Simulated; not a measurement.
Starting cell, YN (rock salt):

```
YN
1.0
    0.00000     4.90583     4.90583
    2.45292     2.45292     4.90583
    2.45292     2.45292     0.00000
N Y
2 2
Direct
  0.00000   0.00000   0.00000
  0.50000   0.00000   0.00000
  0.00000   0.50000   0.50000
  0.50000   0.50000   0.50000
```

The atoms are displaced by Q × the pattern below (from a DFPT mode at X = (0.5, 0.5, 0.0), largest move 1; Q in Å), at fixed cell. (q is in reciprocal vectors of the primitive cell; the cell shown is doubled to hold the pattern.)

| atom | x | y | z |
|---|---|---|---|
| N1 | 0.000 | 0.000 | 0.616 |
| N2 | 0.000 | 0.000 | -0.616 |
| Y3 | 0.000 | 0.000 | -1.000 |
| Y4 | 0.000 | 0.000 | 1.000 |

All values below come from PBE (plane waves to 420 eV, PAW, scalar-relativistic). k mesh 12×12×12 (Γ-centred), Fermi-Dirac smearing 0.05 eV. Energies are smeared free energies. YN is run without spin polarisation. YN was relaxed with its symmetry unable to fall. The zero of ΔE is the undisplaced structure.

```tsv
Q (Å)	ΔE (meV/cell)
-0.2800	1829
-0.2333	withheld
-0.1867	685
-0.1400	361
-0.0933	153
-0.0467	37
0.0000	0
0.0467	37
0.0933	153
0.1400	361
0.1867	685
0.2333	withheld
0.2800	1829
```

Task: Fit an even polynomial form (powers 2, 4) to the given rows and predict ΔE at Q = -0.2333.

Result: Least squares on the 11 given rows: ΔE = (16750)·Q² + (83940)·Q⁴, in meV/cell with Q in Å; root-mean-square residual 0.5 meV/cell. At -0.2333 the fit gives 1160 meV/cell; the calculation gives 1158 meV/cell, so the interpolation is off by 2 (+0.2 %). The quadratic term alone would give 912 meV/cell.

(For displaced atoms, the force is minus the slope of the energy, and its curvature is a force constant, which sets phonon frequencies.)
